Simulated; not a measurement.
ZnCdSe2:
```
ZnCdSe2
1.0
    2.06487     1.19215     6.80922
   -2.06487     1.19215     6.80922
    0.00000    -2.38431     6.80922
Zn Cd Se
1 1 2
Direct
  0.49940   0.49940   0.49940
  0.00188   0.00188   0.00188
  0.13022   0.13022   0.13022
  0.61849   0.61849   0.61849
```

Relaxed with PBEsol. Special points in fractions of this cell's reciprocal vectors: Γ (0.000, 0.000, 0.000); T (0.500, 0.500, 0.500); H2 (0.813, 0.187, 0.500); H0 (0.500, -0.187, 0.187); L (0.500, 0.000, 0.000); S0 (0.344, -0.344, 0.000); S2 (0.656, 0.000, 0.344); F (0.500, 0.000, 0.500).

Task: List the band energies nearest the valence-band maximum at these points for the unnamed program at the PBEsol level (PAW).

Result: In eV from the valence-band maximum; about four levels below and three above (degenerate sets whole), none deeper than 8.9 eV; points with the same levels are listed once.

```json
[
 {"k": "Γ", "below": "-0.99 -0.99 -0.19 0.00 0.00", "above": "0.63 2.40 5.61"},
 {"k": "T", "below": "-0.80 -0.80 -0.27 -0.27", "above": "1.97 2.76 5.24"},
 {"k": "H2", "below": "-2.97 -2.61 -1.70 -1.58", "above": "3.66 3.85 5.29"},
 {"k": "L", "below": "-2.45 -2.34 -1.84 -1.27", "above": "3.19 3.96 4.89"},
 {"k": "S0", "below": "-3.08 -2.56 -1.78 -1.57", "above": "3.55 4.32 5.05"},
 {"k": "F", "below": "-2.19 -2.16 -0.96 -0.81", "above": "2.20 2.82 3.43"}
]
```

Space group R3m. The first step of the workflow began from a Materials Project structure, measured or hypothetical; the Crystallography Open Database copy checked does not list it. Whether it is the stable phase at ambient conditions was not checked. The cell was relaxed with PBEsol under the symmetry of its start; its stability against distortions is not shown here. Spin–orbit coupling is left out wherever it is not named.

Potentials: the later of the program's two PAW sets.
